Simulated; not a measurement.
Total density of states per atom from DFT-PBEsol with PAW potentials, in 0.25 eV bins, energy from the valence-band maximum:

```tsv
E (eV)	states/eV/atom
-7.85	0.02
-7.60	0.00
-7.35	0.00
-7.10	0.00
-6.85	0.00
-6.60	0.00
-6.35	0.03
-6.10	0.11
-5.85	0.23
-5.60	0.33
-5.35	0.57
-5.10	0.89
-4.85	0.66
-4.60	0.49
-4.35	0.84
-4.10	0.79
-3.85	0.75
-3.60	0.70
-3.35	0.70
-3.10	0.48
-2.85	0.43
-2.60	0.44
-2.35	0.97
-2.10	0.33
-1.85	0.55
-1.60	0.50
-1.35	0.73
-1.10	1.24
-0.85	0.77
-0.60	0.49
-0.35	0.28
-0.10	0.10
0.15	0.00
0.40	0.00
0.65	0.00
0.90	0.07
1.15	0.30
1.40	0.54
1.65	0.39
1.90	0.24
2.15	0.18
2.40	0.57
2.65	0.77
2.90	0.82
3.15	0.66
3.40	0.32
3.65	0.24
3.90	0.51
4.15	0.62
4.40	0.47
4.65	0.70
4.90	0.82
5.15	0.83
5.40	0.61
```

Q: Pick the material that matches.
A) CdTe, rock salt
B) BaTiO3, Amm2 (Ba on 2a, Ti on 2b, O on 4e, O on 2a)
C) Bi2TeO2, P-3m1 (Bi on 2d, Te on 1b, O on 2d)
D) TeMo, rock salt

A: C, Bi2TeO2, P-3m1 (Bi on 2d, Te on 1b, O on 2d). Top 1 eV of the valence band: Te 5p 64 %, O 2p 19 %, Bi 6p 9 %, Bi 6s 5 %. Bottom 1 eV of the conduction band: Bi 6p 65 %, O 2p 10 %, Te 5p 9 %, O 2s 7 %. Projections are on Löwdin-orthogonalised atomic valence shells; empty p or d shells of many metals are not among them.

The start of the workflow was typed in or built on a structure type; neither database checked (COD, Materials Project) lists it. Its standing as an ambient phase is unchecked. Symmetry was held in the PBEsol relaxation; whether a distortion lowers the energy is not shown. The volume moved by 21 % from the start of the relaxation. Spin–orbit coupling is left out wherever it is not named.

Potentials: the earlier of the program's two PAW sets. The files were generated under PBE; for other functionals the program regenerates the frozen cores, and for LDA and PBEsol the local potential too.
